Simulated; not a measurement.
Question: HfGeSe in space group P4/nmm (No. 129; Hf on 2c, Ge on 2a, Se on 2c) is relaxed with DFT-PBE with PAW potentials. What lattice parameters of the conventional cell result?

Answer: a = 3.728 Å, c = 8.246 Å.

Question: Give the free coordinates with the occupied sites.

Answer: In one choice of origin and axes:

| atom | site | symmetry | x | y | z |
|---|---|---|---|---|---|
| Hf | 2c | 4mm | 0.5000 | 0.0000 | 0.2614 |
| Ge | 2a | -4m2 | 0.0000 | 0.0000 | 0.0000 |
| Se | 2c | 4mm | 0.0000 | 0.5000 | 0.3802 |

Question: Is it a metal or does it have a gap at this level?

Answer: No gap at this level.

The first step of the workflow began from a Materials Project structure, measured or hypothetical; the Crystallography Open Database files this formula in space group No. 129, but the cells were not matched. Whether it is the stable phase at ambient conditions was not checked. The PBE relaxation kept the symmetry of its start; whether a distortion lowers the energy is not shown. No spin polarisation was allowed. Scalar-relativistic: spin–orbit coupling is off unless named, which matters more the heavier the elements.

Potentials: the later of the program's two PAW sets.
